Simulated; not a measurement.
AlP:
```
CELL_PARAMETERS angstrom
      0.00000     2.73931     2.73931
      2.73931     0.00000     2.73931
      2.73931     2.73931     0.00000
ATOMIC_POSITIONS crystal
  P  0.75000 0.75000 0.75000
  Al 0.00000 0.00000 0.00000
```

Relaxed with r²SCAN. Special points in fractions of this cell's reciprocal vectors: Γ (0.000, 0.000, 0.000); X (0.500, 0.000, 0.500); U (0.625, 0.250, 0.625); K (0.375, 0.375, 0.750); L (0.500, 0.500, 0.500); W (0.500, 0.250, 0.750).

Problem. List the band energies nearest the valence-band maximum at these points for the unnamed program at the r²SCAN level (PAW).

Solution. In eV from the valence-band maximum; about four levels below and three above (degenerate sets whole), none deeper than 8.9 eV; points with the same levels are listed once.

```csv
k,below,above
Γ,0.00 0.00 0.00,3.91 4.95 4.95 4.95
X,-5.40 -2.16 -2.16,1.93 2.84 11.90 11.90
U,-5.10 -3.48 -1.78,2.81 5.54 9.04
L,-5.63 -0.79 -0.79,3.28 5.21 5.21
W,-4.99 -3.24 -2.85,4.70 6.43 6.58
```

Space group F-43m (zinc blende). The cell was relaxed with r²SCAN under the symmetry of its start; phonons on a q-mesh show no instability.

Potentials: the later of the program's two PAW sets.
